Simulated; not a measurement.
Input:

AlP:
```
CELL_PARAMETERS angstrom
      0.00000     2.73754     2.73754
      2.73754     0.00000     2.73754
      2.73754     2.73754     0.00000
ATOMIC_POSITIONS crystal
  Al 0.00000 0.00000 0.00000
  P  0.25000 0.25000 0.25000
```

This is the HSE06-relaxed structure.

### Question
All from plane-wave PAW HSE06, unless another level is named. Give the band gap.

### Answer
2.28 eV (indirect).

### Question
And the smallest direct gap on the standard path?

### Answer
4.17 eV.

### Question
Give the conduction-band minimum.

### Answer
at X (3 equivalent valleys).

Space group F-43m (zinc blende). The HSE06 relaxation kept the symmetry of its start. The hybrid was solved on a coarse mesh, the path and, where they were found, the r²SCAN edge points; its band edges are the extreme levels among these.

Potentials: the earlier of the program's two PAW sets. The files were generated under PBE; for other functionals the program regenerates the frozen cores, and for LDA and PBEsol the local potential too.
